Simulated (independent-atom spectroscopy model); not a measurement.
# Electron backscattering and penetration of TaRh₂

Material: TaRh₂, density 14.217 g/cm³ (from a DFT-relaxed cell). Simulated by single-scattering Monte Carlo in a thick homogeneous target (6000 tracks per energy, so values carry statistical noise): Dirac partial-wave elastic cross sections of free atoms and continuous slowing down by the Joy-Luo formula, without straggling or secondary electrons. Tracks are followed down to 3 % of the beam energy or 100 eV, whichever is larger.

Beam tilt 30° from the normal.

```tsv
beam (keV)	backscatter coefficient	mean exit energy / beam energy	depth holding 99 % of tracks (nm)	median deposition depth (nm)	radius holding 90 % of exits (nm)
2	0.44	0.71	23	6.1	11
7	0.46	0.75	130	37	68
20	0.46	0.77	670	190	360
```

Run: 0.70 s of CPU time on 1 thread of Intel(R) Xeon(R) Processor @ 2.60GHz (shared host), peak memory 0.87 GiB.
